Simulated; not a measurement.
## LiBiP2O7 — O-17 NMR of the central transition

Cell: a Materials Project structure (computed, not necessarily an observed phase), taken as it stands.

```cif
data_LiBiP2O7
_symmetry_space_group_name_H-M 'P2_1'
_symmetry_Int_Tables_number 4
_cell_length_a 5.0383
_cell_length_b 9.0758
_cell_length_c 7.4553
_cell_angle_alpha 90.000
_cell_angle_beta 107.305
_cell_angle_gamma 90.000
loop_
_atom_site_label
_atom_site_type_symbol
_atom_site_symmetry_multiplicity
_atom_site_Wyckoff_symbol
_atom_site_fract_x
_atom_site_fract_y
_atom_site_fract_z
Li Li 2 a 0.7998 0.2121 0.3488
Bi Bi 2 a 0.1971 0.0580 0.7294
P5 P 2 a 0.7855 0.2615 0.9225
P7 P 2 a 0.5878 0.8820 0.4394
O9 O 2 a 0.5923 0.3826 0.7810
O10 O 2 a 0.0671 0.2537 0.8850
O12 O 2 a 0.8032 0.3179 0.1186
O13 O 2 a 0.7767 0.7433 0.4777
O14 O 2 a 0.7572 0.0245 0.4640
O15 O 2 a 0.6155 0.3773 0.4431
O18 O 2 a 0.3612 0.6104 0.1190
```

One atom of each set is listed.

All values are calculated (DFT, r2SCAN, plane waves and PAW, scalar-relativistic, 500 eV cutoff, Γ-centred 4×3×3 k-points, Fermi–Dirac smearing 0.02 eV), not measured.

O-17 has I = 5/2 and Q = -25.58 mb (Pyykkö 2018); at 23.5 T its Larmor frequency is ν₀ = 135.7 MHz. Only the quadrupole interaction is simulated: positions count from each site's isotropic chemical shift, and J coupling is left out, as are shift anisotropy and dipolar coupling, which fast spinning averages.

Task: Simulate the second-order pattern (fast magic-angle spinning, Gaussian broadening 0.2 kHz) of site O18 (1 P at 1.55 Å, 1 Bi at 2.23 Å, angle 130°).

Result: The calculation gives C_Q = -5.88 MHz and η = 0.43, so ν_Q = 0.882 MHz and the centre of gravity lies at -12.0 ppm (-1.62 kHz).

offset (kHz), height and a bar:
```
   -4.146          0 
   -4.038          1 
   -3.930          5 #
   -3.822          8 ##
   -3.714          9 ###
   -3.606          9 ###
   -3.498          9 ###
   -3.390         10 ###
   -3.282         10 ###
   -3.174         11 ###
   -3.066         16 #####
   -2.958         27 ########
   -2.850         34 ##########
   -2.742         37 ###########
   -2.634         40 ############
   -2.526         44 #############
   -2.417         51 ###############
   -2.309         68 ####################
   -2.201         94 ############################
   -2.093         97 #############################
   -1.985         82 #########################
   -1.877         74 ######################
   -1.769         71 #####################
   -1.661         70 #####################
   -1.553         70 #####################
   -1.445         73 ######################
   -1.337         79 ########################
   -1.229         91 ###########################
   -1.121        100 ##############################
   -1.013         89 ###########################
   -0.905         75 ######################
   -0.797         66 ####################
   -0.689         60 ##################
   -0.581         56 #################
   -0.472         52 ################
   -0.364         49 ###############
   -0.256         39 ############
   -0.148         18 #####
   -0.040          3 #
    0.068          0
```

The largest force is 0.5 eV/Å, so the atoms aren't at the calculated equilibrium and relaxing them would move these values. Without spin–orbit coupling the gradients at and beside Bi can be off by some per cent, at some sites by more.

Cost: the run behind this (22 atoms in its input) needed 2.7 min of wall time on one thread of Arm Neoverse V2. Command: `dft run input.yaml --threads 1 --pin off --max-ram 2560MiB --backend cpu --events-out ev --progress --plain --runs-dir out`. The host was shared with other jobs. The program was a development build.
